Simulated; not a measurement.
hypothetical YSi (rock salt), conventional cell a = b = c = 5.834 Å, α = β = γ = 90.00°. The calculation uses the primitive cell of 2 atoms, to which meshes and values per cell refer.

The volume is varied about the relaxed value V₀ at fixed cell shape. Symmetry pins the atoms to their sites.

The numbers are results of r2SCAN (plane waves to 500 eV, PAW, scalar-relativistic), not measurements. k mesh 15×15×15 (Γ-centred), Fermi-Dirac smearing 0.05 eV. The energy includes the smearing's −TS. Stress and pressure are positive under compression. YSi is run without spin polarisation. YSi was placed on the rocksalt prototype; in this space group it isn't among the measured cells at hand, so it is a hypothetical phase, unless it forms under other conditions. YSi was relaxed with its symmetry unable to fall. The zero of ΔE is the relaxed starting cell.

Question: Predict the ΔE (eV/atom) and P (GPa) at V/V₀ = 0.940, 0.955, 0.970, 0.985, 1.015, 1.030, 1.045, 1.060.

Answer: 
```json
[
 {"V/V₀": "0.940", "ΔE (eV/atom)": "0.021", "P (GPa)": "4.7"},
 {"V/V₀": "0.955", "ΔE (eV/atom)": "0.012", "P (GPa)": "3.4"},
 {"V/V₀": "0.970", "ΔE (eV/atom)": "0.005", "P (GPa)": "2.2"},
 {"V/V₀": "0.985", "ΔE (eV/atom)": "0.001", "P (GPa)": "1.1"},
 {"V/V₀": "1.015", "ΔE (eV/atom)": "0.001", "P (GPa)": "-1.0"},
 {"V/V₀": "1.030", "ΔE (eV/atom)": "0.004", "P (GPa)": "-1.9"},
 {"V/V₀": "1.045", "ΔE (eV/atom)": "0.010", "P (GPa)": "-2.7"},
 {"V/V₀": "1.060", "ΔE (eV/atom)": "0.017", "P (GPa)": "-3.6"}
]
```

(A scan under strain: stresses follow from slopes of the energy per volume, elastic moduli from its curvatures.)
